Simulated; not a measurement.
## Calculated quadrupolar parameters for Li2SnP2O7

The cell is a computed structure from the Materials Project (it need not be an observed phase), atoms as given.

Space group P-1 (No. 2); a = 5.3713, b = 7.0201, c = 8.9456 Å, α = 108.20°, β = 93.25°, γ = 110.70°.

```csv
site,Wyckoff,site symmetry,x,y,z
Li1,2i,1,0.8985,0.6787,0.9973
Li2,2i,1,0.3568,0.6191,0.7712
Sn,2i,1,0.1350,0.1241,0.3516
P7,2i,1,0.4798,0.8427,0.1447
P8,2i,1,0.7641,0.3848,0.6439
O11,2i,1,0.0206,0.3564,0.6916
O12,2i,1,0.7012,0.3629,0.9941
O13,2i,1,0.3666,0.0221,0.1685
O14,2i,1,0.6752,0.3408,0.4679
O16,2i,1,0.7649,0.6095,0.7559
O17,2i,1,0.4826,0.7943,0.3116
O21,2i,1,0.7812,0.9222,0.1315
```

One atom of each set is listed.

All values are calculated (DFT, r2SCAN, plane waves and PAW, scalar-relativistic, 500 eV cutoff, Γ-centred 5×4×3 k-points, Fermi–Dirac smearing 0.02 eV), not measured.

C_Q = eQV_zz/h, which is 24.18 MHz for Q = 1 b and V_zz = 10²¹ V/m²; η = (V_xx − V_yy)/V_zz.

⁶Li: I = 1, Q = -0.8080 mb; ¹⁷O: I = 5/2, Q = -25.58 mb. Quadrupole moments are those of Pyykkö's year-2017 table.

**Question.** What field gradients does the calculation give at each kind of site?

**Answer.** 

| site | atoms | first shell | V_zz (10²¹ V/m²) | η | C_Q (MHz) |
| --- | --- | --- | --- | --- | --- |
| Li1 | 2 | 4 O at 2.08–2.27 Å; also 5 O at 2.73–3.31 Å | -0.096 | 0.77 | 0.002 |
| Li2 | 2 | 5 O at 1.96–2.29 Å | 0.19 | 0.50 | -0.004 |
| Sn | 2 | 3 O at 2.21–2.33 Å; also 5 O at 2.71–3.33 Å | -16.73 | 0.04 | – |
| P7 | 2 | 4 O at 1.52–1.63 Å | 5.36 | 0.28 | – |
| P8 | 2 | 4 O at 1.52–1.64 Å | 6.07 | 0.78 | – |
| O11 | 2 | 1 P at 1.52 Å, 1 Li at 1.96 Å, angle 117°; also 2 Li at 2.89–3.23 Å, 2 Sn at 3.06–3.18 Å | 8.35 | 0.23 | -5.16 |
| O12 | 2 | 1 P at 1.52 Å, 3 Li at 2.08–2.27 Å; also 1 Li at 3.14 Å | 8.19 | 0.19 | -5.07 |
| O13 | 2 | 1 P at 1.55 Å, 1 Sn at 2.21 Å, 1 Li at 2.29 Å; also 1 Li at 2.73 Å | 9.58 | 0.51 | -5.92 |
| O14 | 2 | 1 P at 1.52 Å, 1 Li at 2.25 Å, angle 162°; also 2 Sn at 2.71–3.33 Å | 8.59 | 0.25 | -5.31 |
| O16 | 2 | 1 P at 1.58 Å, 2 Li at 2.08–2.23 Å, 1 Sn at 2.28 Å; also 1 Li at 3.15 Å | 8.38 | 0.55 | -5.18 |
| O17 | 2 | 2 P at 1.63–1.64 Å, angle 126°; also 1 Li at 3.20 Å, 1 Sn at 3.32 Å | 12.64 | 0.56 | -7.82 |
| O21 | 2 | 1 P at 1.54 Å, 1 Li at 2.08 Å, 1 Sn at 2.33 Å; also 1 Li at 3.31 Å | 9.28 | 0.38 | -5.74 |

At O12, O16 and O21 V_zz points along its shortest bond, to P (within 9°) in each case. At O11 and O14 V_zz points along the shorter of its two bonds, to P (within 3°) in each case. At O17 V_zz runs parallel to the line that joins its two neighbours (within 3°).

Sn, P have no stable isotope with a ground-state quadrupole moment in the table, so no C_Q is given.

At this cell the principal stresses reach 5 GPa in size with r2SCAN, which can matter for small gradients. The largest force is 0.7 eV/Å, so the atoms aren't at the calculated equilibrium and relaxing them would move these values. Without spin–orbit coupling (the program notes it for Sn) the gradients can shift by some per cent, and by up to a factor of two, as the program warns. With these PAW files V_zz is typically within 2 to 3 % of all-electron values, but misses above 10 % occur on Li, Sn.

Timing: a run of the calculation behind this (24 atoms in its input) took 82 s (wall time) on one thread of Intel Xeon 6975P-C (Granite Rapids), with a peak memory of 1.6 GiB. Launch command: `dft run input.yaml --threads 1 --pin off --max-ram 2560MiB --backend cpu --events-out ev --progress --plain --runs-dir out`. The host was shared, and the program was a development build.
